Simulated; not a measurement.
TiTe2 (R3m), relaxed and computed with several functionals (plane waves, PAW).

```
functional  a (Å)   c (Å)  V (Å³/atom)  ΔH_f (eV/atom)
----------  -----  ------  -----------  --------------
PBE         3.761  21.123        28.75           -0.60
PBE+D3(BJ)  3.694  19.633        25.77           -0.58
LDA         3.660  19.493        25.12           -0.60
```

Constructed cells (a structure type filled with these elements, in neither database checked): TiTe2, R3m (Ti on 3a, Te on 3a, Te on 3a). Weakly bound layers, chains or molecules computed without a dispersion correction, so cells and soft constants are ill determined: TiTe2, R3m (Ti on 3a, Te on 3a, Te on 3a) with PBE; TiTe2, R3m (Ti on 3a, Te on 3a, Te on 3a) with LDA. All cells were relaxed under the symmetry of their starts (and spin orders); stability against distortions was not tested throughout. Rows with no word on spin ran without spin polarisation. Spin–orbit coupling is left out wherever it is not named.

Potentials: the later of the program's two PAW sets.

The program is a plane-wave DFT code.

Formation energies count from the lowest solids of the elements computed at the same level, not from gases.
